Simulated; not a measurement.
The relaxed structure here is a generated cell of GaPt: the first start was made by placing the elements on the sites of a structure type, and the end was not matched to a known phase here, so it may be hypothetical.

The end point of a relaxation of GaPt. Space group Pbcm (No. 57), AFLOW prototype AB_oP8_57_d_d (as in TlF). These are PBE (plane waves to 420 eV, PAW, scalar-relativistic) values and carry that method's errors.

```cif
data_Ga4Pt4
_chemical_formula_sum 'Ga4 Pt4'
_space_group_name_H-M_alt 'P 1'
_space_group_IT_number 1
_cell_length_a 5.29278
_cell_length_b 4.96276
_cell_length_c 4.81012
_cell_angle_alpha 90.000
_cell_angle_beta 90.000
_cell_angle_gamma 90.000
loop_
_space_group_symop_operation_xyz
  'x, y, z'
loop_
_atom_site_label
_atom_site_type_symbol
_atom_site_fract_x
_atom_site_fract_y
_atom_site_fract_z
_atom_site_occupancy
Ga1 Ga 0.33635 0.44651 0.25000 1
Ga2 Ga 0.33635 0.05349 0.75000 1
Ga3 Ga 0.66365 0.94651 0.25000 1
Ga4 Ga 0.66365 0.55349 0.75000 1
Pt1 Pt 0.82751 0.44712 0.25000 1
Pt2 Pt 0.82751 0.05288 0.75000 1
Pt3 Pt 0.17249 0.94712 0.25000 1
Pt4 Pt 0.17249 0.55288 0.75000 1
```

* **Volume per atom**: 15.79 Å³
* **Density**: 13.92 g/cm³
* **Band gap**: no gap (metallic)
* **Density of states at the Fermi level**: about 0.41 states/eV/atom (0.05 eV Fermi–Dirac broadening, 9×10×10 k-mesh)
* **Shortest distances**: Ga–Pt 2.60 Å; Ga–Ga 3.01 Å; Pt–Pt 3.06 Å
* **k-mesh**: 9×10×10

Band energies at high-symmetry points (eV from the Fermi level; labels of this space group; no spin-orbit coupling), from −5 eV up to 4.1 eV:

```tsv
point	energies
Γ	-4.97 -4.81 -4.77 -4.60 -3.65 -3.48 -3.40 -3.28 -3.26 -2.83 -2.67 -2.55 -2.44 -2.30 -2.30 -2.13 -2.09 -1.44 -1.37 -1.16 -1.09 -0.58 -0.06 2.21 2.94 3.02 3.03 3.41 3.49 3.92
X	-4.18 -4.16 -4.16 -4.08 -3.94 -3.27 -3.17 -3.07 -3.00 -2.86 -2.76 -2.50 -2.29 -1.86 -1.20 -0.73 -0.60 -0.45 -0.07 1.13 1.71 1.79 2.39 2.93
S	-4.71 -4.71 -4.65 -4.65 -3.67 -3.67 -3.66 -3.66 -3.25 -3.25 -3.23 -3.23 -2.16 -2.16 -2.00 -2.00 -1.61 -1.61 0.19 0.19 2.60 2.60 2.72 2.72 3.14 3.14
Y	-4.57 -4.57 -4.47 -4.47 -4.15 -4.15 -4.09 -4.09 -3.30 -3.30 -3.18 -3.18 -2.58 -2.58 -2.43 -2.43 -1.94 -1.94 -1.50 -1.50 0.36 0.36 0.96 0.96 1.33 1.33
Z	-4.47 -4.47 -4.44 -4.44 -4.22 -4.22 -3.83 -3.83 -3.48 -3.48 -3.10 -3.10 -2.49 -2.49 -2.20 -2.20 -1.91 -1.91 -1.48 -1.48 -0.14 -0.14 0.21 0.21 1.43 1.43
U	-4.84 -4.84 -4.19 -4.19 -4.11 -4.11 -3.82 -3.82 -3.35 -3.35 -2.83 -2.83 -2.34 -2.34 -2.20 -2.20 -1.43 -1.43 0.49 0.49 1.25 1.25 2.47 2.47 3.39 3.39
R	-3.97 -3.97 -3.97 -3.97 -3.82 -3.82 -3.82 -3.82 -2.35 -2.35 -2.35 -2.35 -1.88 -1.88 -1.88 -1.88 -1.02 -1.02 -1.02 -1.02
T	-3.80 -3.80 -3.80 -3.80 -3.30 -3.30 -3.30 -3.30 -2.17 -2.17 -2.17 -2.17 -1.58 -1.58 -1.58 -1.58 -0.84 -0.84 -0.84 -0.84 2.83 2.83 2.83 2.83
```

No spin polarisation in the result.

The run could not lose the symmetry of its start, so the end can be a saddle point.

It was reached from a disturbed copy of a P4/nmm (No. 129) cell, against which it lies -0.02 eV/atom.
